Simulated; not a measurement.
GeSb2Te4 in the borrowed SrAs2S4 type (No. 1): a relaxation of cell and atoms in a plane-wave code (PBEsol). The start is a rough guess from atomic radii.

The input:
```yaml
crystal:
  lattice:
    - [6.13881303, 0.0, 0.0]
    - [-1.80143172, 6.00060295, 0.0]
    - [-0.30633283, -1.57218757, 6.06765216]
  atoms:
    - { symbol: Ge, position: [0.804497, 0.545356, 0.265733] }
    - { symbol: Sb, position: [0.535499, 0.976916, 0.547328] }
    - { symbol: Sb, position: [0.229129, 0.439239, 0.736628] }
    - { symbol: Te, position: [0.852801, 0.461772, 0.754957] }
    - { symbol: Te, position: [0.612021, 0.998863, 0.196147] }
    - { symbol: Te, position: [0.307392, 0.543939, 0.392048] }
    - { symbol: Te, position: [0.158661, 0.033916, 0.60716] }
kpoints:
  mp_grid: { grid: [4, 4, 4] }
hamiltonian:
  xc: pbesol
scf:
  occupations: { method: fermi_dirac, width: 0.03 }
relax:
  f_tol: 0.01
  cell: {}
  max_steps: 120
output:
  write_density: true
  write_potential: true
  elf: true
  volumetric_format: npy
```

Run as `dft run input.yaml --threads 4 --pin off --max-ram 4608MiB --backend cpu --events-out ev --progress --plain --runs-dir out`. It took 2.7 min on 4 threads of Intel(R) Xeon(R) Platinum 8488C (Sapphire Rapids), on a shared host, load about 0.3 per core; peak host memory 0.94 GiB.

Abridged output:
```
Functional definition: PBEsol
Crystal: 7 atoms, lattice volume = 223.512 Å³
Basis set: ecut = 420 eV, 4385 PW (Γ)
Bands: 65, of which v1, the nominal top of the filled ones, is band 54 counted from 1 (53 counted from 0)
Symmetry: 1 space group operations
Space group: P1 (ITA 1)
k-points: 36 of 64 (time reversal used)
relax step 1: F+E_penalty+E_count = -44668.86658006 eV  max|allowed force component| = 8.237e0 eV/Å  Δτ_max = 0.0000 Å  P = +19.972 GPa  Ω = 223.512 Å³
relax step 2: F+E_penalty+E_count = -44674.37671987 eV  max|allowed force component| = 1.611e0 eV/Å  Δτ_max = 0.1951 Å  P = +2.779 GPa  Ω = 235.845 Å³
relax step 3: F+E_penalty+E_count = -44675.12979068 eV  max|allowed force component| = 9.165e-1 eV/Å  Δτ_max = 0.1945 Å  P = +1.214 GPa  Ω = 228.776 Å³
relax step 4: F+E_penalty+E_count = -44675.41536800 eV  max|allowed force component| = 7.091e-1 eV/Å  Δτ_max = 0.1950 Å  P = +1.076 GPa  Ω = 226.733 Å³
relax step 5: F+E_penalty+E_count = -44675.57630977 eV  max|allowed force component| = 2.691e-1 eV/Å  Δτ_max = 0.1534 Å  P = +0.852 GPa  Ω = 224.212 Å³
relax step 6: F+E_penalty+E_count = -44675.68185852 eV  max|allowed force component| = 1.965e-1 eV/Å  Δτ_max = 0.2000 Å  P = +0.299 GPa  Ω = 226.111 Å³
relax step 7: F+E_penalty+E_count = -44675.70258468 eV  max|allowed force component| = 3.148e-1 eV/Å  Δτ_max = 0.1957 Å  P = +0.475 GPa  Ω = 224.556 Å³
[…]
relax step 16: F+E_penalty+E_count = -44675.88573408 eV  max|allowed force component| = 4.229e-3 eV/Å  Δτ_max = 0.0114 Å  P = +0.017 GPa  Ω = 219.724 Å³
relax step 17: F+E_penalty+E_count = -44675.90480588 eV  max|allowed force component| = 4.466e-3 eV/Å  Δτ_max = 0.0000 Å  P = +0.193 GPa  Ω = 219.724 Å³  (SCF on a basis re-selected at this cell)
relax step 18: F+E_penalty+E_count = -44675.90787570 eV  max|allowed force component| = 1.006e-2 eV/Å  Δτ_max = 0.0078 Å  P = +0.113 GPa  Ω = 220.156 Å³
relax step 19: F+E_penalty+E_count = -44675.91000686 eV  max|allowed force component| = 1.352e-2 eV/Å  Δτ_max = 0.0122 Å  P = +0.013 GPa  Ω = 220.671 Å³
relax step 20: F+E_penalty+E_count = -44675.91021222 eV  max|allowed force component| = 8.575e-3 eV/Å  Δτ_max = 0.0132 Å  P = -0.009 GPa  Ω = 220.685 Å³
relax step 21: F+E_penalty+E_count = -44675.91040781 eV  max|allowed force component| = 8.567e-3 eV/Å  Δτ_max = 0.0000 Å  P = -0.010 GPa  Ω = 220.685 Å³  (SCF on a basis re-selected at this cell)
SCF converged after 6 iterations
Free energy (F): -44675.910408 eV
Internal energy: -44675.910049 eV  (E = F + TS)
E sigma→0 (E₀):  -44675.910229 eV
Entropy (-TS):   -0.000358 eV (-0.051 meV/atom)
Fermi energy:    8.541381 eV
--- Per-component energies (eV) ---
  E_band       = -1576.720931
  E_kinetic    = 1247.104193
  E_local      = -11105.829074
  E_nonlocal   = -88.330330
  E_hartree    = 5927.458277
  E_xc         = -843.268903
  E_vxc        = -674.097117
  E_paw        = -29310.803238
  E_vpaw       = -2810.484946
  E_ewald      = -10505.321457
  E_core_change = 3.080911
  E_smearing   = -0.000358
--- Forces (eV/Å), atoms counted from 1 ---
  atom   1  Ge      0.00175      0.00090    -0.00110
  atom   2  Sb    -0.00007    -0.00857    -0.00314
  atom   3  Sb      0.00008    -0.00072      0.00393
  atom   4  Te    -0.00499      0.00612    -0.00128
  atom   5  Te    -0.00198    -0.00252      0.00614
  atom   6  Te      0.00157      0.00392    -0.00037
  atom   7  Te      0.00365      0.00086    -0.00419
--- Stress (GPa, compression-positive) ---
       -0.015710      -0.004181      -0.003209
       -0.004181      -0.005551       0.000331
       -0.003209       0.000331      -0.007629
  P = ⅓ Tr σ = -0.0096 GPa (-0.096 kbar)
--- Relaxed structure (19 steps of the walk, 16 accepted, 2 SCFs on fresh bases) ---
  F+E_penalty+E_count = -44675.91040781 eV   max|allowed force component| = 8.567e-3 eV/Å
  cell:  # Å, volume = 220.6855 Å³
    - [5.998686, -0.550702, 0.072506]
    - [-2.298615, 6.901450, -0.476327]
    - [-0.086637, -2.198527, 5.645628]
  atoms:
    - { symbol: Ge, position: [0.788933, 0.465452, 0.281101] }
    - { symbol: Sb, position: [0.558896, 1.012619, 0.544496] }
    - { symbol: Sb, position: [0.282074, 0.464598, 0.789272] }
    - { symbol: Te, position: [0.826344, 0.523209, 0.845507] }
    - { symbol: Te, position: [0.631183, 1.017523, 0.081392] }
    - { symbol: Te, position: [0.336425, 0.517232, 0.328610] }
    - { symbol: Te, position: [0.076145, -0.000633, 0.629622] }
```

Planar averages along the third cell vector, from rho_z.tsv and v_z.tsv (valence density with its augmentation; electrostatic potential energy of an electron, of which only differences have a meaning):
```tsv
z (Å)	ρ (e/Å³)	v_es (eV)
0.00	0.282	8.68
0.27	0.396	10.23
0.54	0.443	10.59
0.81	0.367	9.33
1.08	0.283	7.25
1.35	0.394	6.33
1.48	0.563	6.52
1.75	0.824	7.47
2.02	0.659	7.97
2.29	0.441	7.44
2.56	0.307	6.51
2.83	0.324	5.84
3.10	0.481	5.80
3.37	0.629	6.27
3.64	0.648	6.72
3.90	0.578	6.31
4.17	0.487	5.07
4.44	0.510	4.51
4.58	0.591	4.81
4.85	0.736	6.32
5.12	0.674	7.62
5.39	0.477	7.74
5.66	0.298	7.36
5.92	0.248	7.94
```

The walk took 19 steps and changed the volume by -1.3 %. The last SCF, on a fresh basis, lies 1006 meV an atom below the first. At the end: it is triclinic, P1 (No. 1); conventional cell a = 6.024 Å, b = 6.059 Å, c = 7.290 Å, α = 66.4°, β = 66.3°, γ = 88.3°, 31.53 Å³ an atom. Ge has 3 Te at 2.73–2.89 Å; Sb has 6 Te at 2.84–3.28 Å; Sb has 5 Te at 2.84–3.15 Å; Te has 1 Ge at 2.82 Å and 3 Sb at 2.93–3.14 Å; Te has 1 Ge at 2.73 Å and 2 Sb at 2.84–3.28 Å; Te has 1 Ge at 2.89 Å and 3 Sb at 2.96–3.15 Å; Te has 3 Sb at 2.84–3.22 Å.

These are computed values for a spin-unpolarised cell that may be hypothetical; none is a measurement.
